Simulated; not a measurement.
A starting guess for SiMo2C:

```
CELL_PARAMETERS angstrom
      3.04755     0.00000     0.00000
     -1.52378     2.63926     0.00000
      0.00000     0.00000    13.14887
ATOMIC_POSITIONS crystal
  Si 0.66667 0.33333 0.25000
  Si 0.33333 0.66667 0.75000
  Mo 0.66667 0.33333 0.91065
  Mo 0.33333 0.66667 0.08935
  Mo 0.33333 0.66667 0.41065
  Mo 0.66667 0.33333 0.58935
  C  0.00000 0.00000 0.00000
  C  0.00000 0.00000 0.50000
```

Q: What pressure and largest force component does PBEsol in a plane-wave PAW code find here?

A: -9.8 GPa and 0.49 eV/Å.

Q: Cell and atoms are relaxed under the start's symmetry. What changes?

A: The volume shrinks by 4.7 % and the energy changes by -50 meV/atom; space group P6_3/mmc. Structure at the end of this first relaxation, on a coarse k-mesh:
```
CELL_PARAMETERS angstrom
      3.06637     0.00000     0.00000
     -1.53318     2.65555     0.00000
      0.00000     0.00000    12.37256
ATOMIC_POSITIONS crystal
  Si 0.66667 0.33333 0.25000
  Si 0.33333 0.66667 0.75000
  Mo 0.66667 0.33333 0.90709
  Mo 0.33333 0.66667 0.09291
  Mo 0.33333 0.66667 0.40709
  Mo 0.66667 0.33333 0.59291
  C  0.00000 0.00000 0.00000
  C  0.00000 0.00000 0.50000
```

The start of the workflow was typed in or built on a structure type; neither database checked (COD, Materials Project) lists it. Whether it is the stable phase at ambient conditions was not checked. Symmetry was held in the PBEsol relaxation; its stability against distortions is not shown here. The run is not spin-polarised.

Potentials: the earlier of the program's two PAW sets. The files were generated under PBE; for other functionals the program regenerates the frozen cores, and for LDA and PBEsol the local potential too.
